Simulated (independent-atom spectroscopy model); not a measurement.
Calculated core-loss signals from Born partial cross sections, each subshell integrated from its own tabulated edge; fine structure, white lines and giant resonances are missing. Listed are K, p, d and f edges from 35 to 3200 eV; where a pair is split by more than 0.35 of the window only the lower edge is given, and overlap of windows is ignored. Conditions: 100 keV beam, collection semi-angle 20 mrad, window 200 eV.

Question: Every element of the compound shows at least one peak. Which elements are present, and in what ratio?

```csv
edge (eV),relative intensity
100,100.0
346,71.5
1116,5.6
```

In this model the signal per atom, relative to the largest, is 1.00 for the peak at 100, 0.715 for the peak at 346.

Answer: CaGa. Assignments: 100 Ga M2,3, 346 Ca L2,3, 1116 Ga L2,3. Intensity over signal per atom gives Ga 100.0/1.00 ≈ 100, Ca 71.5/0.715 ≈ 100, in the ratio 1 : 1.
